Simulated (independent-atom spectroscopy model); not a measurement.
Model calculation of the angle-resolved photoelectron peak ratio of a uniform film on a substrate, with effective attenuation lengths from TPP-2M inelastic mean free paths (nominal band gaps) corrected for elastic scattering by the single-scattering albedo, Dirac-Hartree-Slater cross sections, magic-angle geometry in the dipole approximation. Angles are from the surface normal. Film Ga₂O₃ (5.71 g/cm³) on GaAs (5.32 g/cm³), photon energy 1486.7 eV, peaks O 1s (film) and As 3p3/2 (substrate).

Attenuation lengths: 1.53 nm for the film peak in the film, 2.06 nm for the substrate peak in the film and 2.33 nm in the substrate.

**Question.** The model is R = R∞·[1 − exp(−d/(L_f cos θ))]/exp(−d/(L_s cos θ)), with L_f and L_s the lengths of the film and substrate peaks in the film, and R∞ = 1.774 the ratio of the two bulk signals. How thick is the film?

| emission angle (°) | film/substrate ratio |
| --- | --- |
| 0 | 16.6 |
| 10 | 17.2 |
| 20 | 19.4 |
| 30 | 24.1 |
| 40 | 34.4 |
| 45 | 44.3 |
| 50 | 61.5 |
| 55 | 94.8 |

**Answer.** d = 4.7 nm. At normal emission 1 − exp(−d/L_f) = 0.953 and exp(−d/L_s) = 0.102, which gives R ≈ 16.6.
